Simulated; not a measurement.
Monolayer SnCH3 (capped honeycomb (chair)-type, P3m1 in the vacuum cell, 10 atoms) under equal strain ε along x and y, atoms relaxed, plane-wave PAW r²SCAN+D4. Strained cells keep size and symmetry, so the honeycomb's own buckling can relax but the sheet can't ripple over longer lengths; words on stability below refer to the unstrained layer.

```tsv
ε (%)	tension xx (N/m)	gap on the k-mesh (eV)
-4	?	?
-2	-0.92	0.94
0	-0.01	0.71
2	0.76	0.48
4	1.38	0.26
```

Problem. Fit the shown tensions and predict the withheld one.

Solution. A parabola gives σ = -0.01 + 42.0ε + (-181)ε² N/m, whose slope estimates C11 + C12. At ε = -0.04 that is -1.98 N/m. The run itself gave -2.00 N/m.

Problem. Do the same for the gap, with a straight line.

Solution. E_g = 0.71 + (-11.35)ε eV gives 1.16 eV. The run gave 1.14 eV.

The layer was typed in or built on a layer type; whether it exists free-standing was not checked. The cell was relaxed with r²SCAN+D4 under the symmetry of its start; whether a distortion lowers the energy is not shown. Scalar-relativistic: spin–orbit coupling is off unless named, which matters more the heavier the elements.

Potentials: the later of the program's two PAW sets.
